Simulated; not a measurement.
Bi:
```yaml
crystal:
  lattice:
    - [4.51787, 0.00000, 0.00000]
    - [0.00000, 4.92690, 0.00000]
    - [0.00000, 0.00000, 33.00000]
  atoms:
    - { symbol: Bi, position: [0.00000, 0.01717, 0.55086] }
    - { symbol: Bi, position: [0.50000, 0.51717, 0.44914] }
    - { symbol: Bi, position: [0.50000, 0.60269, 0.53915] }
    - { symbol: Bi, position: [0.00000, 0.10269, 0.46085] }
```
The layer is periodic in x and y and isolated along z.

Relaxed with r²SCAN+D4.

### Question
Tabulate the total density of states from r²SCAN+D4 in a plane-wave PAW code.

### Answer
States/eV per cell of 4 atoms, means over 0.25 eV bins, energy of the bin centre from the valence-band maximum.

| E (eV) | total |
|---|---|
| -7.89 | 0.00 |
| -7.64 | 0.00 |
| -7.39 | 0.00 |
| -7.14 | 0.00 |
| -6.89 | 0.00 |
| -6.64 | 0.00 |
| -6.39 | 0.00 |
| -6.14 | 0.00 |
| -5.89 | 0.00 |
| -5.64 | 0.00 |
| -5.39 | 0.00 |
| -5.14 | 0.00 |
| -4.89 | 0.00 |
| -4.64 | 0.42 |
| -4.39 | 1.23 |
| -4.14 | 1.17 |
| -3.89 | 1.63 |
| -3.64 | 2.74 |
| -3.39 | 3.77 |
| -3.14 | 3.88 |
| -2.89 | 3.06 |
| -2.64 | 3.14 |
| -2.39 | 2.80 |
| -2.14 | 4.28 |
| -1.89 | 4.42 |
| -1.64 | 4.13 |
| -1.39 | 3.34 |
| -1.14 | 3.46 |
| -0.89 | 2.58 |
| -0.64 | 1.37 |
| -0.39 | 0.53 |
| -0.14 | 0.05 |
| 0.11 | 0.02 |
| 0.36 | 0.16 |
| 0.61 | 4.05 |
| 0.86 | 2.87 |
| 1.11 | 2.57 |
| 1.36 | 2.59 |
| 1.61 | 3.49 |
| 1.86 | 3.48 |
| 2.11 | 3.94 |
| 2.36 | 3.13 |
| 2.61 | 2.73 |
| 2.86 | 3.45 |
| 3.11 | 2.65 |
| 3.36 | 4.16 |

Space group Pmn2_1 (polar puckered (GeS)-type). The layer was typed in or built on a layer type; whether it exists free-standing was not checked. The r²SCAN+D4 relaxation kept the symmetry of its start; whether a distortion lowers the energy is not shown. Scalar-relativistic: spin–orbit coupling is off unless named, which matters more the heavier the elements.

Potentials: the later of the program's two PAW sets.
